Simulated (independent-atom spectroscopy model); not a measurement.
Peak areas are calculated for a homogeneous solid (computed cross sections, dipole angular factors, TPP-2M paths, tabulated binding energies of the elements, no chemical shifts). The TPP-2M gap parameter is 1.4 eV. At this photon energy non-dipole terms are ignored and TPP-2M is extrapolated. Listed are full shells bound by more than 14 eV, with kinetic energy above 150 eV and area above 1 % of the strongest (a doublet is listed only if both partners pass the cuts on binding and kinetic energy, and then whole if its stronger partner passes 1 %); Auger lines and the 2s levels of N, O and F are left out, and shallow levels are bands in real solids. Conditions: photon energy 2984.3 eV, 45° between source and analyser; density 5.32 g/cm³.

**Question.** Which composition gives this spectrum?

| binding energy (eV) | relative intensity |
| --- | --- |
| 18.7 | 3.7 |
| 41.7 | 6.4 |
| 100.0 | 13.6 |
| 103.5 | 7.2 |
| 141.2 | 17.9 |
| 146.2 | 9.5 |
| 159.5 | 10.0 |
| 204.7 | 11.9 |
| 1116.4 | 84.2 |
| 1143.2 | 44.2 |
| 1299.0 | 41.7 |
| 1323.6 | 100.0 |
| 1359.1 | 52.4 |
| 1527.0 | 42.3 |

In this model the signal per atom, relative to the largest, is 0.842 for the peak at 1116.4, 1.00 for the peak at 1323.6.

A. Ga₂As
B. GaAs₂
C. Ga₃As
D. GaAs

**Answer.** D. Assignments: 18.7 Ga 3d, 41.7 As 3d, 100.0 Ga 3p3/2, 103.5 Ga 3p1/2, 141.2 As 3p3/2, 146.2 As 3p1/2, 159.5 Ga 3s, 204.7 As 3s, 1116.4 Ga 2p3/2, 1143.2 Ga 2p1/2, 1299.0 Ga 2s, 1323.6 As 2p3/2, 1359.1 As 2p1/2, 1527.0 As 2s. Intensity over signal per atom gives Ga 84.2/0.842 ≈ 100, As 100.0/1.00 ≈ 100, in the ratio 1 : 1.
